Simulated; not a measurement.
An input:

Input:
```yaml
crystal:
  lattice:
    - [0.0, 3.137741707, 3.137741707]
    - [3.137741707, 0.0, 3.137741707]
    - [3.137741707, 3.137741707, 0.0]
  atoms:
    - { symbol: Mn, position: [0.0, 0.0, 0.0] }
    - { symbol: Au, position: [0.25, 0.25, 0.25] }
    - { symbol: Mn, position: [0.5, 0.5, 0.5] }
    - { symbol: Au, position: [0.75, 0.75, 0.75] }
kpoints:
  mp_grid: { grid: [11, 11, 11] }
  band_path:
    path:
      - [[0.0, 0.0, 0.0], [0.5, 0.0, 0.5], [0.625, 0.25, 0.625]]  # Γ-X-U
      - [[0.375, 0.375, 0.75], [0.0, 0.0, 0.0], [0.5, 0.5, 0.5], [0.5, 0.25, 0.75], [0.5, 0.0, 0.5]]  # K-Γ-L-W-X
    npoints: 18
basis: { xc_grid: 2 }
hamiltonian:
  xc: pbesol
  pseudopotentials: { kind: paw }
magnetization: { spin_polarized: true }
scf:
  n_extra_bands: 13
  convergence: { dr2_threshold: 0.0000000001 }
  occupations: { method: gaussian, width: 0.1 }
checkpoint: { write: metal.run }
output:
  forces: true
  stress: true
  eigenvalues: true
  cutoff_correction: 700 eV
  dos:
    e_range: [-15.0, 12.0]
    de: 0.05
    nscf_kmesh: { grid: [17, 17, 17] }
    projected: { site_lists: { cell: [Au, Mn] } }
```

The run started spin-polarised, with site moments (not shown) that make the two Mn atoms inequivalent, and ended antiferromagnetic.

**Question.** How many symmetry operations and irreducible k-points will the run report?

**Answer.** 48 operations, 56 of 1331 k-points.

**Question.** With a cutoff of 420 eV, how many plane waves at Γ?

**Answer.** 1243.

It took very roughly 60 core-seconds on shared server cores.

Space group Pm-3m (CsCl type). The first step of the workflow began from a Materials Project structure, measured or hypothetical; the Crystallography Open Database copy checked does not list it. With Mn and Au taken as one species the cell has the higher symmetry Im-3m, so it may be an ordered model of a mixed-site phase. Whether it is the stable phase at ambient conditions was not checked. The cell was relaxed with PBEsol under the symmetry of its start, as lowered by the spin order; its stability against distortions is not shown here. Magnetic state: antiferromagnetic, chosen from 4 collinear starts compared on coarse meshes (ties went to the first, and starts can fall back to one state), not a proven ground state. Point labels and valley counts follow the cell and symmetry of the run, lower than the named group. Spin–orbit coupling is left out wherever it is not named.

Potentials: the later of the program's two PAW sets.

The program is a plane-wave DFT code.
